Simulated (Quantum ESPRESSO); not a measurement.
# Band energies of WSe₂ monolayer

```xyz
3
Lattice="3.2713 0.0000 0.0000 -1.6356 2.8330 0.0000 0.0000 0.0000 16.3000" Properties=species:S:1:pos:R:3 pbc="T T T"
Se     0.0000     0.0000    -1.6729
Se     0.0000     0.0000     1.6729
W      0.0000     1.8887     0.0000
```

norm-conserving PBE (Quantum ESPRESSO, 86 Ry, without SOC); path ΓMKΓ; energies in eV from the valence-band maximum.

| k (1/Å) | point | band 19 | band 20 | band 21 | band 22 | band 23 | band 24 | band 25 | band 26 |
|---|---|---|---|---|---|---|---|---|---|
| 0.00 | Γ | -2.34 | -2.26 | -1.19 | -1.19 | -0.41 | 3.05 | 3.05 | 3.22 |
| 0.11 |  | -2.35 | -2.31 | -1.25 | -1.17 | -0.42 | 2.94 | 3.02 | 3.12 |
| 0.33 |  | -2.90 | -2.02 | -1.70 | -1.27 | -0.55 | 2.24 | 2.61 | 2.83 |
| 0.44 |  | -3.27 | -1.99 | -1.80 | -1.46 | -0.73 | 2.00 | 2.64 | 2.66 |
| 0.67 |  | -4.15 | -2.52 | -1.89 | -1.32 | -1.20 | 2.05 | 2.39 | 3.12 |
| 0.78 |  | -4.42 | -2.73 | -2.03 | -1.29 | -1.12 | 2.25 | 2.38 | 3.39 |
| 1.00 |  | -4.25 | -2.97 | -2.18 | -1.09 | -0.89 | 2.50 | 2.73 | 3.73 |
| 1.11 | M | -4.24 | -3.01 | -2.20 | -1.02 | -0.87 | 2.52 | 2.86 | 3.77 |
| 1.32 |  | -4.17 | -3.19 | -2.17 | -2.04 | -0.50 | 2.44 | 2.99 | 3.82 |
| 1.43 |  | -4.12 | -3.31 | -2.73 | -2.19 | -0.38 | 2.28 | 3.14 | 3.39 |
| 1.64 |  | -4.26 | -3.70 | -3.37 | -2.34 | -0.08 | 1.81 | 2.88 | 3.52 |
| 1.75 | K | -4.44 | -3.75 | -3.36 | -2.38 | 0.00 | 1.69 | 2.82 | 3.60 |
| 1.95 |  | -4.06 | -3.64 | -3.44 | -2.20 | -0.27 | 2.01 | 2.92 | 3.24 |
| 2.04 |  | -4.03 | -3.49 | -3.33 | -2.00 | -0.47 | 2.12 | 2.97 | 2.97 |
| 2.24 |  | -4.37 | -3.47 | -2.52 | -1.57 | -0.71 | 1.79 | 2.71 | 2.86 |
| 2.34 |  | -3.96 | -3.34 | -2.16 | -1.39 | -0.78 | 1.69 | 2.58 | 2.72 |
| 2.54 |  | -3.29 | -2.62 | -1.85 | -1.16 | -0.76 | 1.88 | 2.50 | 2.51 |
| 2.64 |  | -3.02 | -2.15 | -1.95 | -1.12 | -0.62 | 2.08 | 2.50 | 2.66 |
| 2.83 |  | -2.52 | -2.23 | -1.42 | -1.13 | -0.44 | 2.72 | 2.77 | 3.05 |
| 3.03 | Γ | -2.34 | -2.26 | -1.19 | -1.19 | -0.41 | 3.05 | 3.05 | 3.22 |

The PBE gap is 1.69 eV and nearly direct: the edges lie at K and 46 % of the way from K to Γ, the smallest direct gap within 0.02 eV of it. Another conduction extremum on the path lies within 0.02 eV, too close to call. The valence-band maximum lies 5.07 eV below the vacuum level.

Spin-orbit coupling is left out, which matters for elements this heavy: edges can move by tenths of an eV.

Geometry relaxed with PBEsol.
